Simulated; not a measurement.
Phonons of hypothetical MoSi$_{2}$ (space group Fddd) at Γ, L = (0.5, 0.0, 0.0), Z = (0.5, 0.5, 0.0), Y = (0.5, 0.0, 0.5).

hypothetical MoSi2 (space group Fddd)

```yaml
crystal:
  lattice:
    - [0.00000, 4.02837, 4.38105]
    - [2.30369, 0.00000, 4.38105]
    - [2.30369, 4.02837, 0.00000]
  atoms:
    - { symbol: Si, position: [0.66339, 0.33661, 0.66339] }
    - { symbol: Si, position: [0.33661, 0.66339, 0.33661] }
    - { symbol: Si, position: [0.58661, 0.91339, 0.58661] }
    - { symbol: Si, position: [0.91339, 0.58661, 0.91339] }
    - { symbol: Mo, position: [0.00000, 0.00000, 0.00000] }
    - { symbol: Mo, position: [0.25000, 0.25000, 0.25000] }
```

Level of theory: PBE (plane waves to 420 eV, PAW, scalar-relativistic). Harmonic phonons by density-functional perturbation theory on a 14×14×14 k mesh, in cm⁻¹ and rounded to 5; i marks imaginary ones, q is in fractions of the reciprocal vectors of the cell shown, and the three acoustic modes at Γ are left out. MoSi2 is run without spin polarisation. MoSi2 was placed on the given prototype; in this space group it isn't among the measured cells at hand, so it is a hypothetical phase, unless it forms under other conditions; the measured ambient cells at hand have space group No. 139. MoSi2 was relaxed with its symmetry unable to fall.

| q | wavenumbers (cm⁻¹) |
|---|---|
| Γ | 170, 210, 220, 230, 245, 250, 265, 285, 315, 330, 345, 370, 370, 375, 415 |
| L = (0.5, 0.0, 0.0) | 145, 175, 180, 190, 205, 225, 230, 240, 255, 265, 275, 315, 345, 350, 355, 365, 405, 420 |
| Z = (0.5, 0.5, 0.0) | 145 (×2), 155 (×2), 215 (×2), 230 (×2), 280 (×2), 300 (×2), 330 (×2), 370 (×2), 410 (×2) |
| Y = (0.5, 0.0, 0.5) | 160 (×2), 175 (×2), 195 (×2), 195 (×2), 240 (×2), 310 (×2), 355 (×2), 365 (×2), 400 (×2) |

The structure shows no imaginary mode at these points (lowest 144 cm⁻¹ at Z = (0.5, 0.5, 0.0), with 146 cm⁻¹ at L close above); other wave vectors were not tested.

Highest mode: 420 cm⁻¹ at L = (0.5, 0.0, 0.0).
